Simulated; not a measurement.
A starting guess for TaW in a hypothetical rock-salt cell (real Ta–W alloys are body-centred cubic):

```xyz
2
Lattice="0.0000 2.6101 2.6101 2.6101 0.0000 2.6101 2.6101 2.6101 0.0000" Properties=species:S:1:pos:R:3 pbc="T T T"
Ta     0.0000     0.0000     0.0000
W      2.6101     2.6101     2.6101
```

Problem. What pressure does PBE in a plane-wave PAW code find here?

Solution. 18.7 GPa.

Problem. Cell and atoms are relaxed under the start's symmetry. What changes?

Solution. The volume grows by 9.1 % and the energy changes by -88 meV/atom; space group Fm-3m. Structure at the end of this first relaxation, on an 11 × 11 × 11 k-mesh:
```xyz
2
Lattice="0.0000 2.6873 2.6873 2.6873 0.0000 2.6873 2.6873 2.6873 0.0000" Properties=species:S:1:pos:R:3 pbc="T T T"
Ta     0.0000     0.0000     0.0000
W      2.6873     2.6873     2.6873
```

The start of the workflow was typed in or built on a structure type; neither database checked (COD, Materials Project) lists it. The PBE relaxation kept the symmetry of its start; whether a distortion lowers the energy is not shown. No spin polarisation was allowed. Its formation energy is positive at this level, so the cell is unstable against separation into the elements. Spin–orbit coupling is left out wherever it is not named.

Potentials: the earlier of the program's two PAW sets.
